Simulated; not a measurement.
Q: CoPdO2 in space group R-3m (No. 166; Co on 3b, Pd on 3a, O on 6c) is relaxed with plane-wave PAW r²SCAN. What lattice parameters of the conventional cell result?

A: a = 2.825 Å, c = 17.762 Å.

Q: Give the free coordinates with the occupied sites.

A: In one choice of origin and axes:

```tsv
atom	site	symmetry	x	y	z
Co	3b	-3m	0.0000	0.0000	0.5000
Pd	3a	-3m	0.0000	0.0000	0.0000
O	6c	3m	0.0000	0.0000	0.1127
```

Q: Is it a metal or does it have a gap at this level?

A: No gap at this level.

The cell was relaxed with r²SCAN under the symmetry of its start. The workflow began spin-polarised and lost its moments. No Hubbard U is applied. The compound may be a true metal, but semilocal functionals without U, or a wrong spin order, can also close a gap. Spin–orbit coupling is left out wherever it is not named.

Potentials: the earlier of the program's two PAW sets. The files were generated under PBE; for other functionals the program regenerates the frozen cores, and for LDA and PBEsol the local potential too.
